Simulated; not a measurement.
The relaxation started from an entry of Materials Project.

A relaxed structure of Ba3IrN3. Space group P6₃/m (No. 176). Level of theory: r2SCAN (plane waves to 500 eV, PAW, scalar-relativistic).

```cif
data_Ba6Ir2N6
_chemical_formula_sum 'Ba6 Ir2 N6'
_space_group_name_H-M_alt 'P 1'
_space_group_IT_number 1
_cell_length_a 8.11250
_cell_length_b 8.11250
_cell_length_c 5.57671
_cell_angle_alpha 90.000
_cell_angle_beta 90.000
_cell_angle_gamma 120.000
loop_
_space_group_symop_operation_xyz
  'x, y, z'
loop_
_atom_site_label
_atom_site_type_symbol
_atom_site_fract_x
_atom_site_fract_y
_atom_site_fract_z
_atom_site_occupancy
Ba1 Ba 0.89822 0.63508 0.75000 1
Ba2 Ba 0.73686 0.10178 0.75000 1
Ba3 Ba 0.36492 0.26314 0.75000 1
Ba4 Ba 0.10178 0.36492 0.25000 1
Ba5 Ba 0.26314 0.89822 0.25000 1
Ba6 Ba 0.63508 0.73686 0.25000 1
Ir1 Ir 0.66667 0.33333 0.25000 1
Ir2 Ir 0.33333 0.66667 0.75000 1
N1 N 0.88745 0.57188 0.25000 1
N2 N 0.68443 0.11255 0.25000 1
N3 N 0.42812 0.31557 0.25000 1
N4 N 0.11255 0.42812 0.75000 1
N5 N 0.31557 0.88745 0.75000 1
N6 N 0.57188 0.68443 0.75000 1
```

For Ba3IrN3, the volume per atom is 22.70 Å³. The density comes out as 6.75 g/cm³ and the band gap comes out as no gap (metallic). The density of states at the Fermi level is about 0.56 states/eV/atom (0.05 eV Fermi–Dirac broadening, 6×6×7 k-mesh). The shortest distances is Ir–N 1.87 Å; Ba–N 2.83 Å; N–N 3.23 Å; Ba–Ir 3.41 Å and the k-mesh is 6×6×7.

Band energies at high-symmetry points (eV from the Fermi level; labels of this space group; no spin-orbit coupling), from −5 eV up to 3.2 eV:

```
point                                                                                                                                                                     energies
-----  ---------------------------------------------------------------------------------------------------------------------------------------------------------------------------
Γ                       -4.81 -4.81 -4.64 -4.64 -3.52 -3.52 -3.29 -3.29 -3.18 -3.16 -2.62 -2.54 -2.43 -2.24 -0.17 0.01 0.01 0.23 0.23 0.70 0.70 0.86 0.94 1.49 1.49 2.36 2.36 2.41
M      -4.77 -4.73 -4.71 -4.68 -3.29 -3.17 -3.15 -2.98 -2.62 -2.61 -2.60 -2.60 -2.56 -2.53 -0.41 -0.31 -0.05 0.30 0.35 1.28 1.31 1.52 1.60 1.72 1.77 2.05 2.37 2.51 2.86 2.91 3.14
K       -4.76 -4.72 -4.72 -4.70 -3.23 -3.23 -2.85 -2.85 -2.65 -2.61 -2.61 -2.61 -2.59 -2.59 -0.42 -0.37 0.10 0.10 0.44 1.26 1.59 1.59 1.60 1.60 1.62 2.20 2.25 2.83 2.83 2.85 2.85
A                                                      -3.48 -3.48 -3.47 -3.47 -3.47 -3.47 -3.25 -3.25 -2.50 -2.50 -0.56 -0.56 -0.56 -0.56 0.23 0.23 0.95 0.95 0.95 0.95 1.89 1.89
L                                                      -3.65 -3.65 -3.27 -3.27 -3.12 -3.12 -2.72 -2.72 -2.65 -2.65 -0.55 -0.55 -0.51 -0.51 0.09 0.09 0.97 0.97 1.73 1.73 2.34 2.34
H                                                      -3.65 -3.65 -3.28 -3.28 -2.92 -2.92 -2.73 -2.73 -2.71 -2.71 -0.56 -0.56 -0.48 -0.48 0.14 0.14 0.72 0.72 2.10 2.10 2.27 2.27
```

The calculation was run without spin polarisation, so it doesn't tell whether a magnetic state lies lower.

The run could not lose the symmetry of its start.
